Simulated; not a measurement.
In the unnamed program at the PBE level (PAW), KInO₂ in the trigonal phase (R-3m; K on 3b, In on 3a, O on 6c) relaxes to a = 3.360 Å, c = 18.487 Å. K has 6 nearest neighbours from 2.74 Å (octahedral); In has 6 nearest neighbours from 2.26 Å (octahedral). Its formation energy from the elements is -1.54 eV/atom, with no fitted shifts.

It is gapped at this level: 2.10 eV (indirect). The valence maximum lies at L and the conduction minimum at Γ.

The workflow started from a Materials Project entry (that database holds measured and hypothetical structures alike); the Crystallography Open Database copy checked does not list it. Its standing as an ambient phase is unchecked. Symmetry was held in the PBE relaxation; whether a distortion lowers the energy is not shown. The references are the lowest solids computed at this level, not always the standard phases (solids in place of the gases). Spin–orbit coupling is left out wherever it is not named.

Potentials: the later of the program's two PAW sets.
